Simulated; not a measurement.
NaZnSb in space group P4/nmm (No. 129; Na on 2c, Zn on 2a, Sb on 2c), PBE (plane waves, PAW), all energies at zero smearing, with the estimated change up to a 700 eV cutoff added, with one set of potentials and settings (totals compare only within such a set). Cell of 6 atoms (2 Na, 2 Zn, 2 Sb): -22581.745 eV.

| element | reference phase | E (eV/atom) |
|---|---|---|
| Na | P6_3/mmc, 2 atoms in the cell | -1486.4171 |
| Zn | C2/m, 3 atoms in the cell | -3319.0295 |
| Sb | R-3m, 2 atoms in the cell | -6484.4916 |

Formation energy per atom, worked out: (-22581.745 − 2×(-1486.4171) − 2×(-3319.0295) − 2×(-6484.4916))/6 = -0.311 eV/atom (-30 kJ per mol of atoms), at 0 K, without zero-point energy or fitted corrections.

The first step of the workflow began from a Materials Project structure, measured or hypothetical; the Crystallography Open Database files this formula in space group No. 129, but the cells were not matched. Whether it is the stable phase at ambient conditions was not checked. Symmetry was held in the PBE relaxation; of distortions, only those at the zone centre were tested. The references are the lowest solids computed at this level, not always the standard phases. Scalar-relativistic: spin–orbit coupling is off unless named, which matters more the heavier the elements.

Potentials: the later of the program's two PAW sets.
